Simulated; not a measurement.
Values for one crystal, relaxed and computed with PBEsol in a plane-wave PAW code; other levels are named.

| Quantity | Value |
|---|---|
| Volume per atom | 16.46 Å³ |
| Electronic character | metallic (no gap) |
| Density of states at the Fermi level | 0.54 states/eV per atom (mean over ±0.08 eV) |
| Bulk modulus (Birch–Murnaghan fit) | 99.8 GPa |
| Pressure derivative B′ | 4.6 |
| Mechanical stability | stable (all eigenvalues of C positive) |
| Formation energy from the elements (no fitted shifts) | -6.5 kJ/mol of atoms |

**Question.** Which of these materials gives this?
A) SrGa2H2, P-3m1 (Ga on 2d, H on 2d, Sr on 1a)
B) CdSe, rock salt
C) GaP, rock salt
D) GaSb, rock salt

**Answer.** C, GaP, rock salt

Space group Fm-3m (rock salt). The start of the workflow was typed in or built on a structure type; neither database checked (COD, Materials Project) lists it. It is not the phase usual at ambient conditions (space group No. 216). Symmetry was held in the PBEsol relaxation; of distortions, only those at the zone centre were tested. The references are the lowest solids computed at this level, not always the standard phases. Scalar-relativistic: spin–orbit coupling is off unless named, which matters more the heavier the elements.

Potentials: the later of the program's two PAW sets.
